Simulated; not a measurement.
A relaxation computed with an electronic-structure code, from input to last step.

```yaml
crystal:
  lattice:
    - [0.0, 2.5080939593, 2.6768628986]
    - [2.3580771243, 0.0, 2.6768628986]
    - [2.3580771243, 2.5080939593, 0.0]
  atoms:
    - { symbol: Re, position: [0.0, 0.0, 0.0] }
    - { symbol: Os, position: [0.5, 0.5, 0.5] }
basis:
  ecutwfc: 420
kpoints:
  mp_grid: { grid: [6, 6, 6] }
hamiltonian:
  xc: pbe
scf:
  occupations: { method: gaussian, width: 0.1 }
  lower_state_search: "off"
output:
  forces: true
  stress: true
  eigenvalues: true
relax:
  adjacent_minimum: "off"
  f_tol: 0.04
  max_steps: 70
  cell: { stress_tol: 0.4 }
```

```bash
dft run input.yaml --threads 1 --pin off --max-ram 2560MiB --backend cpu --events-out ev --progress --plain --runs-dir out
```

The calculation used DFT PBE, scalar-relativistic, plane waves, PAW.

Of 7 frames 7 are shown, positions in Å and forces in eV/Å; the SCF threshold varies from step to step. Steps run on the plane waves of an earlier cell, with a Pulay correction in the pressure. The basis is chosen afresh for the last frame, the zero of the energies, and at times for earlier ones too; energy and pressure step there, also at an unchanged geometry.

```xyz
2
Lattice="0.0000 2.5081 2.6769 2.3581 0.0000 2.6769 2.3581 2.5081 0.0000" Properties=species:S:1:pos:R:3:forces:R:3 pbc="T T T" step=1 free_energy_over_end_meV_per_atom=144.80 pressure_GPa=26.20
Re    0.0000    0.0000    0.0000    0.0000    0.0000    0.0000
Os    2.3581    2.5081    2.6769    0.0000    0.0000    0.0000
2
Lattice="0.0000 2.5839 2.7335 2.4704 0.0000 2.7335 2.4704 2.5839 0.0000" Properties=species:S:1:pos:R:3:forces:R:3 pbc="T T T" step=2 free_energy_over_end_meV_per_atom=30.65 pressure_GPa=-5.45
Re    0.0000    0.0000    0.0000    0.0000    0.0000    0.0000
Os    2.4704    2.5839    2.7335    0.0000    0.0000    0.0000
2
Lattice="0.0000 2.5679 2.6947 2.4707 0.0000 2.6947 2.4707 2.5679 0.0000" Properties=species:S:1:pos:R:3:forces:R:3 pbc="T T T" step=3 free_energy_over_end_meV_per_atom=17.30 pressure_GPa=-1.08
Re    0.0000    0.0000    0.0000    0.0000    0.0000    0.0000
Os    2.4707    2.5679    2.6947    0.0000    0.0000    0.0000
2
Lattice="0.0000 2.5835 2.6341 2.4907 0.0000 2.6341 2.4907 2.5835 0.0000" Properties=species:S:1:pos:R:3:forces:R:3 pbc="T T T" step=4 free_energy_over_end_meV_per_atom=3.21 pressure_GPa=0.01
Re    0.0000    0.0000    0.0000    0.0000    0.0000    0.0000
Os    2.4907    2.5835    2.6341    0.0000    0.0000    0.0000
2
Lattice="0.0000 2.5958 2.5816 2.5160 0.0000 2.5816 2.5160 2.5958 0.0000" Properties=species:S:1:pos:R:3:forces:R:3 pbc="T T T" step=5 free_energy_over_end_meV_per_atom=1.00 pressure_GPa=0.91
Re    0.0000    0.0000    0.0000    0.0000    0.0000    0.0000
Os    2.5160    2.5958    2.5816    0.0000    0.0000    0.0000
2
Lattice="0.0000 2.5995 2.5807 2.5211 0.0000 2.5807 2.5211 2.5995 0.0000" Properties=species:S:1:pos:R:3:forces:R:3 pbc="T T T" step=6 free_energy_over_end_meV_per_atom=0.83 pressure_GPa=0.05
Re    0.0000    0.0000    0.0000    0.0000    0.0000    0.0000
Os    2.5211    2.5995    2.5807    0.0000    0.0000    0.0000
2
Lattice="0.0000 2.5995 2.5807 2.5211 0.0000 2.5807 2.5211 2.5995 0.0000" Properties=species:S:1:pos:R:3:forces:R:3 pbc="T T T" step=7 free_energy_over_end_meV_per_atom=0.00 pressure_GPa=0.07
Re    0.0000    0.0000    0.0000    0.0000    0.0000    0.0000
Os    2.5211    2.5995    2.5807    0.0000    0.0000    0.0000
```

The start puts this composition into another compound's structure type, which needn't suit it. At the end the space group is I4/mmm (tolerance 0.05 Å).

It took 9.8 s on 1 thread of Intel(R) Xeon(R) CPU @ 2.60GHz (Ice Lake) (shared host), peak memory 0.4 GiB.

The k mesh is coarse. Spin–orbit coupling is left out, which can shift energies with elements as heavy as these.